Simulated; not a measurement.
Consider the following.

A bilayer cut from bulk MoS2 (2H-MoS2 type, space group P6_3/mmc), in the bulk's stacking and in-plane cell, with 15 Å of vacuum. The upper layer (atoms 4 to 6) slides over the lower.

```
CELL_PARAMETERS angstrom
      3.14944     0.00000     0.00000
      1.57472     2.72750     0.00000
      0.00000     0.00000    24.17738
ATOMIC_POSITIONS crystal
  S  0.33333 0.33333 0.30980
  Mo 0.66667 0.66667 0.37467
  S  0.33333 0.33333 0.43948
  S  0.66667 0.66667 0.56052
  Mo 0.33333 0.33333 0.62533
  S  0.66667 0.66667 0.69020
```

In-plane vectors a = (3.149, 0.000) Å, b = (1.575, 2.727) Å, area 8.59 Å². The shift is s times the vector a (length 3.149 Å), so s = 1 restores the start. Atoms relax along the normal only. γ = [E(shift) − E(0)] / area.

Calculation: PBE-D3(BJ) (plane waves to 420 eV, PAW, scalar-relativistic). k mesh 12×12×1 (Γ-centred), Fermi-Dirac smearing 0.05 eV. Energies are extrapolated to zero smearing. MoS2 is run without spin polarisation. MoS2 was relaxed with its symmetry unable to fall. The PAW data are the program's earlier set. γ is measured from zero shift.

The scan covers s from 0.000 to 0.917 in 12 points.

Does γ have a local minimum between the ends of the line, and at which s?

No computed point is one.

At which s is γ highest?

s = 0.500.

By how much does the gap between the layers widen from the lowest to the highest stacking on this line?

0.4 Å.

What is the highest γ among twelve even steps of s?

113 mJ/m².

Which atoms are eclipsed at s = 0.500?

No atom directly above another.

(The slope of γ gives the shear force per area between the displaced halves; near zero shift its curvature is an elastic stiffness.)
